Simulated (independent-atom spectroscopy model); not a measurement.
k-ratios are calculated against notional pure-element standards by Monte Carlo with 8000 tracks; absorption is included, secondary fluorescence is not, and H to Be give no line.

Q: At 15 keV and take-off angle 40° a compound of density 15.756 g/cm³ gives the k-ratios Zr Lα 0.149, Os Mα 0.801. It holds only these elements. What is its simplest formula?

A: The composition follows by iterating the matrix correction: ZrOs₂, with mass fractions Zr 19.3 %, Os 80.7 %. The matrix corrections, mass fraction over k-ratio, are Zr 1.30, Os 1.01; the escaping fractions of the generated X-rays are Zr 0.56, Os 0.76.

Run: 0.61 s of CPU time on 1 thread of Intel(R) Xeon(R) Processor @ 2.60GHz (shared host), peak memory 0.87 GiB. The time includes the standards where they had not yet been cached.
